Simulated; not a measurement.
LiNbO₃ (R-3), a vibration from a frozen displacement

Theory: DFT LDA, scalar-relativistic, plane waves, PAW. The runs took a 420 eV cutoff, a Γ-centred 6×6×6 mesh and Gaussian smearing (0.05 eV). No spin polarisation. Energies are free energies at this smearing, counted from the undisturbed cell; pressure is positive in compression.

The undisturbed cell (relaxed at this level; this form isn't the usual structure):

```
Li Nb O
1.0
     2.57284    1.48543    4.61979
    -2.57284    1.48543    4.61979
     0.00000   -2.97086    4.61979
Li Nb O
2 2 6
Direct
  0.35671 0.35671 0.35671
  0.64329 0.64329 0.64329
  0.14412 0.14412 0.14412
  0.85588 0.85588 0.85588
  0.56022 0.95640 0.22001
  0.22001 0.56022 0.95640
  0.95640 0.22001 0.56022
  0.43978 0.04360 0.77999
  0.77999 0.43978 0.04360
  0.04360 0.77999 0.43978
```

Every Nb atom is moved by x along the Cartesian unit vector (0.740, 0.054, 0.670); the cell and all other atoms stay fixed. The cell's volume is 105.93 Å³; the moved atoms weigh 185.813 u together and the others 109.874 u. Some rows repeat others by symmetry and weren't run.

| x (Å) | ΔE (meV/cell) | total force on the moved atoms along the move (eV/Å) | pressure (GPa) |
| --- | --- | --- | --- |
| -0.3000 | 2777.28 | 21.1320 | 9.8335 |
| -0.2625 | 2056.29 | 17.4016 | 7.3997 |
| -0.2250 | 1466.57 | 14.1186 | 5.3525 |
| -0.1875 | 992.71 | 11.2104 | 3.6655 |
| -0.1500 | 621.95 | 8.6089 | 2.3164 |
| -0.1125 | 344.02 | 6.2487 | 1.2867 |
| -0.0750 | 151.06 | 4.0675 | 0.5619 |
| -0.0375 | 37.49 | 2.0044 | 0.1314 |
| 0.0000 | 0.00 | 0.0000 | -0.0114 |
| 0.0375 | 37.49 | -2.0044 | 0.1314 |
| 0.0750 | 151.06 | -4.0675 | 0.5619 |
| 0.1125 | 344.02 | -6.2487 | 1.2867 |
| 0.1500 | 621.95 | -8.6089 | 2.3164 |
| 0.1875 | 992.71 | -11.2104 | 3.6655 |
| 0.2250 | 1466.57 | -14.1186 | 5.3525 |
| 0.2625 | 2056.29 | -17.4016 | 7.3997 |
| 0.3000 | 2777.28 | -21.1320 | 9.8335 |

**Question.** What frequency belongs to this motion?

**Answer.** The force constant is k = −dF/dx = 53.450 eV/Å², from the parabola through x = -0.0375, 0 and 0.0375. In every cell the moved atoms swing against the rest, so the mass is μ = m₁m₂/(m₁ + m₂) = 69.046 u, and ν̃ = 521.5 cm⁻¹ × √(|k|/μ) = 459 cm⁻¹. The pattern needn't be a normal mode: ν̃² is then a weighted mean of the squared nonzero frequencies at the zone centre of this cell, taken without macroscopic field, so it lies between the lowest and the highest of them.

**Question.** How far does the harmonic law reach?

**Answer.** At x = -0.300 Å, kx²/2 = 2405.24 meV against the computed 2777.28 meV (+15.5 %): the well stiffens in this direction at large amplitude.

**Question.** The pressure changes with x². What does that say about the frequency under compression?

**Answer.** With E = k(V)x²/2, k ∝ V^(−2γ) and x scaling with the cell as V^(1/3), P − P0 = −∂E/∂V = (2γ − 2/3) ΔE/V. At x = 0.0750 Å, V(P − P0) = 105.93 × 0.57332 / 160.2 eV = 379.08 meV and ΔE = 151.06 meV, so γ = 1/3 + V(P − P0)/(2ΔE) = 1.59. This is the Grüneisen parameter of the motion under uniform scaling of the cell: shrinking the cell evenly by 1 % in volume raises the frequency by about 1.59 %.

Time and hardware: 9 of the runs behind this (LDA single point; inputs of 10 atoms) needed 3.6 to 21 s of wall time each (median 16 s), on 2 threads of Intel Xeon 6975P-C (Granite Rapids). Launch command: `dft run input.yaml --threads 2 --pin off --max-ram 5120MiB --backend cpu --events-out ev --progress --plain --runs-dir out`. The hosts were shared with other jobs. The program was a development build.
